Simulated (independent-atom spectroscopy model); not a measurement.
## Sc₂Co₁₂P₇: electron backscattering and penetration

Material: Sc₂Co₁₂P₇, density 6.851 g/cm³ (from a DFT-relaxed cell). Monte Carlo simulation with 6000 electron tracks, free-atom Dirac elastic cross sections and the Joy-Luo stopping power; no straggling, secondaries or channelling.

Input settings:

```yaml
task: "sem"
elements: ["Sc", "Co", "P"]
counts: [2, 12, 7]
density: 6.851   # g/cm^3
beam_energy: [5, 7, 50]   # keV
tilt: 0   # deg
```

Beam tilt 0° from the normal.

| beam (keV) | backscatter coefficient | mean exit energy / beam energy | depth holding 99 % of tracks (nm) | median deposition depth (nm) | radius holding 90 % of exits (nm) |
| --- | --- | --- | --- | --- | --- |
| 5 | 0.26 | 0.67 | 130 | 43 | 74 |
| 7 | 0.26 | 0.66 | 230 | 75 | 130 |
| 50 | 0.26 | 0.65 | 6100 | 2100 | 3800 |

Run: 1.9 s of CPU time on 1 thread of Intel(R) Xeon(R) Processor @ 2.60GHz (shared host), peak memory 0.87 GiB.
